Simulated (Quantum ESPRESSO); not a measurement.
```
NaCNO
1.0
    1.81793     1.04958     5.16617
   -1.81793     1.04958     5.16617
    0.00000    -2.09917     5.16617
Na C N O
1 1 1 1
Direct
  0.49385   0.49385   0.49385
  0.99945   0.99945   0.99945
  0.07629   0.07629   0.07629
  0.92041   0.92041   0.92041
```
The cell was made here from a computed Materials Project entry: strained by +2 % along the unique axis and by -1 % across it, atoms relaxed (PBE without dispersion, pw.x of a modified build of Quantum ESPRESSO, symmetry kept). The parent is NaCNO in R3m; whether this form has been observed was not checked. Stability against distortions was not tested.

A lattice sum over point charges, one formal value an element (Na +1, C +4, N -3, O -2), with no Sternheimer factor, costs far less than a self-consistent run. Taken along the main axis of each site's self-consistent tensor, it gives:

```tsv
site	V along that axis, point charges (a.u.)
Na (atom 1)	0.058
C (atom 2)	-0.862
N (atom 3)	0.663
O (atom 4)	0.572
```

Question: How do the values of a PBE PAW density (pw.x of Quantum ESPRESSO, JTH datasets) with the all-electron reconstruction of Petrilli and co-workers compare?

Answer: 
```csv
site,"Vzz, PAW (a.u.)",PAW over point charges
Na,0.024,0.4
C,-0.451,0.5
N,-0.143,-0.2
O,1.162,2.0
```
Along that axis the sign differs on N.  Cores are frozen. Against all-electron runs on small test molecules, this scheme's |Vzz| missed by +9 % on C, under 1 % on N, −2 to +6 % on O. Na had no test against all-electron runs.
